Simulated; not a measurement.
LiF (rock salt, space group No. 225) under volume change, the unnamed program at the PBEsol level (PAW), scaled uniformly.

```csv
V (Å³/atom),E − E(relaxed) (meV/atom),P (GPa),gap on the k-mesh (eV)
7.316,17.1,8.24,9.96
7.557,7.2,5.04,9.64
7.798,1.7,2.31,9.34
8.039,0.0,-0.02,9.06
8.281,1.6,-2.01,8.80
8.522,5.9,-3.72,8.56
8.763,12.6,-5.18,8.33
```

### Question
What does a third-order Birch–Murnaghan fit give for V₀, B₀ and B′?

### Answer
V₀ = 8.04 Å³/atom, B₀ = 71.9 GPa, B′ = 4.2.

### Question
How does the gap respond to pressure near equilibrium?

### Answer
dE_g/d ln V ≈ -9.0 eV, so dE_g/dP = −(dE_g/d ln V)/B₀ ≈ 120 meV/GPa (for the gap sampled on this mesh).

Space group Fm-3m (rock salt). Symmetry was held in the PBEsol relaxation.

Potentials: the earlier of the program's two PAW sets. The files were generated under PBE; for other functionals the program regenerates the frozen cores, and for LDA and PBEsol the local potential too.
